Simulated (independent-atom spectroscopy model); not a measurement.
Angle-resolved photoemission from 3.8 nm GaP on GaAs

Model calculation of the angle-resolved photoelectron peak ratio of a uniform film on a substrate, with effective attenuation lengths from TPP-2M inelastic mean free paths (nominal band gaps) corrected for elastic scattering by the single-scattering albedo, Dirac-Hartree-Slater cross sections, magic-angle geometry in the dipole approximation. Angles are from the surface normal. Film GaP (4.04 g/cm³) on GaAs (5.32 g/cm³), photon energy 1253.6 eV, peaks P 2s (film) and As 3p3/2 (substrate).

Attenuation lengths: 2.02 nm for the film peak in the film, 2.10 nm for the substrate peak in the film and 1.98 nm in the substrate.

The ratio is R = R∞·[1 − exp(−d/(L_f cos θ))]/exp(−d/(L_s cos θ)), with L_f and L_s the first two lengths and R∞ = 0.4892 the ratio of the bulk signals, which holds the third.

```
emission angle (°)  film/substrate ratio
                 0                  2.54
                10                  2.62
                20                  2.91
                30                  3.51
                40                  4.75
                45                  5.89
                50                  7.74
                55                  11.1
```
